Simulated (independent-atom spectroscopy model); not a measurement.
## Ion backscattering of Co₃Se₄Cl₂O₁₀

Material: Co₃Se₄Cl₂O₁₀, density 4.028 g/cm³ (from a DFT-relaxed cell). Simulated ion backscattering from a thin film (Rutherford cross sections with L'Ecuyer screening, mean atomic weights, no energy loss or resonances); ideal resolution, and atoms about as light as the ion give no peak.

Input settings:

```yaml
task: "rbs"
elements: ["Co", "Se", "Cl", "O"]
counts: [3, 4, 2, 10]
density: 4.028   # g/cm^3
ion: "He"
ion_energy: 2.0   # MeV
scattering_angle: 120   # deg
```

Conditions: 2 MeV ⁴He ions, scattering angle 120°.

| energy (keV) | assignment | relative intensity | kinematic factor | cross section (b/sr) |
| --- | --- | --- | --- | --- |
| 927 | O | 13.0 | 0.4635 | 0.137 |
| 1423 | Cl | 12.4 | 0.7115 | 0.655 |
| 1631 | Co | 47.3 | 0.8154 | 1.66 |
| 1718 | Se | 100.0 | 0.8588 | 2.64 |

Task: How do the shares of the listed intensity compare with the atomic fractions?

Result: Se: 57.9 % of the intensity, 21.1 % of the atoms; Co: 27.4 % of the intensity, 15.8 % of the atoms; O: 7.5 % of the intensity, 52.6 % of the atoms; Cl: 7.2 % of the intensity, 10.5 % of the atoms. The Rutherford cross section grows roughly as Z².
